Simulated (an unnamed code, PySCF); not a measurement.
What different calculations give for HBr (SMILES Br)

| quantity | value | level | conditions |
|---|---|---|---|
| dipole moment | 0.88 D | CAM-B3LYP/def2-TZVPD, PySCF | [1] |
| dipole moment | 0.90 D | M06-2X/def2-TZVPD, PySCF | [2] |
| dipole moment | 0.83 D | PBE/def2-TZVPD, PySCF | [2] |
| dipole moment | 0.82 D | PBE/def2-TZVPD, PySCF | [1] |
| dipole moment | 0.89 D | r2SCAN/def2-TZVPD, PySCF | [1] |
| dipole moment | 0.89 D | r2SCAN/def2-TZVPD, PySCF | [2] |
| highest occupied level | -10.17 eV | CAM-B3LYP/def2-TZVPD, PySCF | [1] |
| highest occupied level | -10.03 eV | M06-2X/def2-TZVPD, PySCF | [2] |
| highest occupied level | -7.47 eV | PBE/def2-TZVPD, PySCF | [1] |
| highest occupied level | -7.47 eV | PBE/def2-TZVPD, PySCF | [2] |
| mean static polarisability | 24.3 bohr³ | CAM-B3LYP/def2-TZVPD, PySCF | [1] |
| mean static polarisability | 24.2 bohr³ | M06-2X/def2-TZVPD, PySCF | [2] |
| mean static polarisability | 25.2 bohr³ | PBE/def2-TZVPD, PySCF | [1] |
| mean static polarisability | 25.3 bohr³ | PBE/def2-TZVPD, PySCF | [2] |
| mean static polarisability | 24.4 bohr³ | r2SCAN/def2-TZVPD, PySCF | [1] |
| orbital gap | 10.48 eV | CAM-B3LYP/def2-TZVPD, PySCF | [1] |
| orbital gap | 10.13 eV | M06-2X/def2-TZVPD, PySCF | [2] |
| orbital gap | 6.83 eV | r2SCAN/def2-TZVPD, PySCF | [2] |
| orbital gap | 6.93 eV | r2SCAN/def2-TZVPD, PySCF | [1] |
| atomisation energy De | 93.5 kcal/mol | CCSD(T)/CBS(cc-pVQZ,cc-pV5Z), the unnamed code | [3] |
| dipole moment | 0.83 D | measured (NIST CCCBDB, as tabulated in the package chemicals) | [4] |
| vertical ionisation energy (to the doublet) | 11.85 eV | CCSD(T)/CBS(aug-cc-pVTZ,aug-cc-pVQZ), the unnamed code | [3] |

[1] gas phase, geometry PBE0-D3(BJ)/def2-TZVPD. [2] gas phase, geometry PBE-D3(BJ)/def2-TZVPD. [3] geometry B3LYP-D3(BJ)/def2-TZVP (unnamed code). Frozen core, no spin-orbit coupling. [4] gas phase.

Read each number with its level of theory.
